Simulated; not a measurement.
NaAg2, relaxation

Input:

```yaml
crystal:
  lattice:
    - [0.0097903, 4.0166257, 4.10689036]
    - [3.98444857, 0.01963463, 4.09704504]
    - [4.02137779, 4.0437106, -0.0172946]
  atoms:
    - { symbol: Ag, position: [0.634711, 0.61987, 0.641803] }
    - { symbol: Ag, position: [0.121851, 0.635423, 0.631639] }
    - { symbol: Ag, position: [0.604082, 0.648354, 0.100516] }
    - { symbol: Ag, position: [0.644237, 0.056238, 0.67374] }
    - { symbol: Na, position: [0.983667, 0.030296, 0.954232] }
    - { symbol: Na, position: [0.226762, 0.271262, 0.237358] }
kpoints:
  mp_grid: { grid: [4, 4, 4], shift: [0.5, 0.5, 0.5] }
magnetization:
  spin_polarized: false
scf:
  occupations: { method: cold, width: 0.1172 }
  lower_state_search: "off"
hamiltonian:
  pseudopotentials: { kind: paw }
  xc: r2scan
basis:
  ecutwfc: 500
  fft_grid_basis: typed
relax:
  max_steps: 80
  f_tol: 0.03
output:
  forces: true
  stress: true
  eigenvalues: true
  populations: true
  elf: true
  write_potential: true
  volumetric_format: npy
  dos:
    e_range: [-12, 8]
    de: 0.05
    projected: { site_lists: { Ag: [Ag], Na: [Na] } }
  bader: false
checkpoint:
  read: saved_state
```

Launch command:

```bash
dft run input.yaml --threads 2 --pin off --max-ram 2560MiB --backend cpu --events-out ev --progress --plain --runs-dir out
```

Origin of the cell: a known structure type with other elements, at an estimated volume, so it need not be a known compound.

The saved state is a converged single point of the same cell.

Steps:

| step | ΔF (meV/atom) | max force component (eV/Å) | SCF iterations | step was |
| --- | --- | --- | --- | --- |
| 1 | 0.0 | 2.832 | 7 | accepted |
| 2 | -135.8 | 0.590 | 9 | accepted |
| 3 | -155.1 | 0.017 | 9 | accepted |
| 4 | -155.1 | 0.017 | 4 | accepted |

Step 1, with forces in eV/Å:

```xyz
6
Lattice="0.010 4.017 4.107 3.984 0.020 4.097 4.021 4.044 -0.017" Properties=species:S:1:pos:R:3:forces:R:3 pbc="T T T" step=1
Ag    5.057    5.157    5.135   -1.317   -1.028   -0.835
Ag    5.073    3.056    3.093   -1.279    1.005    0.401
Ag    2.993    2.846    5.135    0.953    2.406   -2.105
Ag    2.940    5.313    2.865    1.503   -2.832    2.561
Na    3.968    7.810    4.147    0.148    0.378   -0.031
Na    2.038    1.876    2.039   -0.008    0.070    0.008
```

Step 2, with forces in eV/Å:

```xyz
6
Lattice="0.010 4.017 4.107 3.984 0.020 4.097 4.021 4.044 -0.017" Properties=species:S:1:pos:R:3:forces:R:3 pbc="T T T" step=2
Ag    4.983    5.074    5.076   -0.002    0.016    0.143
Ag    4.991    3.094    3.110    0.020   -0.151   -0.349
Ag    3.052    2.948    5.080   -0.152    0.403   -0.155
Ag    3.025    5.174    2.975    0.055   -0.590    0.402
Na    3.987    7.872    4.134    0.087    0.237   -0.046
Na    2.031    1.897    2.040   -0.008    0.086    0.004
```

Step 3, with forces in eV/Å:

```xyz
6
Lattice="0.010 4.017 4.107 3.984 0.020 4.097 4.021 4.044 -0.017" Properties=species:S:1:pos:R:3:forces:R:3 pbc="T T T" step=3
Ag    5.008    5.025    5.100    0.004   -0.006    0.002
Ag    5.005    3.016    3.048   -0.001   -0.003   -0.004
Ag    3.002    3.000    5.107   -0.004    0.002    0.001
Ag    3.018    5.017    3.050    0.001   -0.015    0.006
Na    4.030    8.017    4.076   -0.004    0.008   -0.002
Na    2.006    1.983    2.035    0.005    0.017   -0.003
```

Step 4, with forces in eV/Å:

```xyz
6
Lattice="0.010 4.017 4.107 3.984 0.020 4.097 4.021 4.044 -0.017" Properties=species:S:1:pos:R:3:forces:R:3 pbc="T T T" step=4
Ag    5.008    5.025    5.100    0.004   -0.007    0.002
Ag    5.005    3.016    3.048   -0.001   -0.005   -0.005
Ag    3.002    3.000    5.107   -0.005    0.003    0.001
Ag    3.018    5.017    3.050    0.001   -0.017    0.007
Na    4.030    8.017    4.076   -0.005    0.008   -0.002
Na    2.006    1.983    2.035    0.005    0.017   -0.003
```

```
Free energy lowered by  : 155.1 meV/atom
Final pressure          : -2.84 GPa
Relaxation steps listed : 4
Gap on the mesh         : none (metal)
```

Caveats: the SCF threshold is looser than advised for a stress; the k mesh is coarse if the cell is a metal.

The run took 2.5 min on 2 threads of Arm Neoverse V1, on a shared host, peak memory 0.89 GiB, from a saved density.
